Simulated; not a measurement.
Consider the following.

ZrS3:
```xyz
8
Lattice="5.1853 0.0000 0.0000 0.0000 3.6500 0.0000 -1.1960 0.0000 9.1690" Properties=species:S:1:pos:R:3 pbc="T T T"
Zr     0.6981     2.7375     5.9674
Zr     3.2912     0.9125     3.2016
S      4.3213     2.7375     1.6285
S     -0.3320     0.9125     7.5405
S      0.6980     0.9125     4.1008
S      3.2913     2.7375     5.0681
S      1.7353     0.9125     7.5345
S      2.2540     2.7375     1.6345
```

This is the r²SCAN-relaxed structure. x, y and z are the axes in which the lattice vectors are written.

Question: All from r²SCAN (plane waves, PAW), unless another level is named. Predict the band gap.

Answer: 1.49 eV (indirect).

Question: Give the formation energy from the elements (no fitted shifts).

Answer: -1.42 eV/atom.

Question: And the smallest direct gap on the standard path?

Answer: 1.53 eV.

Question: What about the conduction-band minimum?

Answer: at B (k = 0.000, 0.000, 0.500).

Question: What about the valence-band maximum?

Answer: off the standard path, at k = (0.221, 0.000, -0.044).

Space group P2_1/m. The first step of the workflow began from a Materials Project structure, measured or hypothetical; the Crystallography Open Database copy checked does not list it. Its standing as an ambient phase is unchecked. The cell was relaxed with r²SCAN under the symmetry of its start; whether a distortion lowers the energy is not shown. The run is not spin-polarised. A crystal of weakly bound layers computed without a dispersion correction: the cell and the soft elastic constants depend strongly on that. The references are the lowest solids computed at this level, not always the standard phases. Spin–orbit coupling is left out wherever it is not named.

Potentials: the earlier of the program's two PAW sets.
